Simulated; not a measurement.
An input:

Input:
```yaml
crystal:
  lattice:
    - [-2.79143, 2.79143, 5.501054]
    - [2.79143, -2.79143, 5.501054]
    - [2.79143, 2.79143, -5.501054]
  atoms:
    - { symbol: Zn, position: [0.75, 0.25, 0.5] }
    - { symbol: Zn, position: [0.0, 0.0, 0.0] }
    - { symbol: Sn, position: [0.25, 0.75, 0.5] }
    - { symbol: Sn, position: [0.5, 0.5, 0.0] }
    - { symbol: P, position: [0.1324, 0.125, 0.5074] }
    - { symbol: P, position: [0.6176, 0.625, 0.4926] }
    - { symbol: P, position: [0.375, 0.8676, 0.9926] }
    - { symbol: P, position: [0.875, 0.3824, 0.0074] }
kpoints:
  mp_grid: { grid: [6, 6, 6] }
basis: { xc_grid: 2 }
hamiltonian:
  xc: lda
  pseudopotentials: { kind: paw }
scf:
  occupations: { method: gaussian, width: 0.05 }
relax:
  f_tol: 0.02
  max_steps: 150
  cell: {}
output: { eigenvalues: true }
```

**Question.** How many symmetry operations and irreducible k-points will the run report?

**Answer.** 8 operations, 30 of 216 k-points.

**Question.** With a cutoff of 420 eV, how many plane waves at Γ?

**Answer.** 3363.

It took very roughly 2.2 core-minutes on shared server cores.

Space group I-42d (chalcopyrite). Symmetry was held in the LDA relaxation. Scalar-relativistic: spin–orbit coupling is off unless named, which matters more the heavier the elements.

Potentials: the later of the program's two PAW sets.

The program is a plane-wave DFT code.
